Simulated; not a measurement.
# Data sheet: AgI (DFT)

AgI:
```
AgI
1.0
    0.00000     3.07774     3.07774
    3.07774     0.00000     3.07774
    3.07774     3.07774     0.00000
Ag I
1 1
Direct
  0.00000   0.00000   0.00000
  0.50000   0.50000   0.50000
```

Space group Fm-3m (No. 225), rock salt; conventional cell a = b = c = 6.1555 Å, α = β = γ = 90.00°.

Method: HSE06 in a plane-wave PAW code. Geometry: relaxed at this level of theory. Other levels are named where they apply.

**Cell and energy**

* **Volume per atom**: 29.15 Å³
* **Density**: 6.69 g/cm³

**Electronic structure**

- Band gap = 1.86 eV (indirect)
- Valence-band maximum = at L
- Conduction-band minimum = at X (3 equivalent valleys)
- Smallest direct gap on the standard path = 3.38 eV
- Gap with spin–orbit coupling = 1.57 eV (at the special points and the edges found without it)

**Mechanics**

- Bulk modulus (Birch–Murnaghan fit): 34.3 GPa
- Pressure derivative B′: 5.5

**Charges**

* **Bader charges**: Ag +0.42, I -0.42 e

This is a known high-pressure phase of the composition, computed here at zero pressure and temperature. The cell was relaxed with HSE06 under the symmetry of its start; its stability against distortions is not shown here. No spin polarisation was allowed. The hybrid was solved on a coarse mesh, the path and, where they were found, the r²SCAN edge points; its band edges are the extreme levels among these. Spin–orbit coupling is left out wherever it is not named.

Potentials: the earlier of the program's two PAW sets. The files were generated under PBE; for other functionals the program regenerates the frozen cores, and for LDA and PBEsol the local potential too.
